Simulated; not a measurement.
A starting guess for PbS:

```
CELL_PARAMETERS angstrom
      0.00000     3.17763     3.17763
      3.17763     0.00000     3.17763
      3.17763     3.17763     0.00000
ATOMIC_POSITIONS crystal
  S  0.25000 0.25000 0.25000
  Pb 0.00000 0.00000 0.00000
```

**Question.** What pressure does PBE (plane waves, PAW) find here?

**Answer.** 6.3 GPa.

**Question.** Cell and atoms are relaxed under the start's symmetry. What changes?

**Answer.** The volume grows by 14.5 % and the energy changes by -81 meV/atom; space group F-43m. Structure at the end of this first relaxation, on a coarse k-mesh:
```
CELL_PARAMETERS angstrom
      0.00000     3.32390     3.32390
      3.32390     0.00000     3.32390
      3.32390     3.32390     0.00000
ATOMIC_POSITIONS crystal
  S  0.25000 0.25000 0.25000
  Pb 0.00000 0.00000 0.00000
```

The start of the workflow was typed in or built on a structure type; neither database checked (COD, Materials Project) lists it. It is not the phase usual at ambient conditions (space group No. 225). The PBE relaxation kept the symmetry of its start; its stability against distortions is not shown here. Scalar-relativistic: spin–orbit coupling is off unless named, which matters more the heavier the elements.

Potentials: the earlier of the program's two PAW sets.
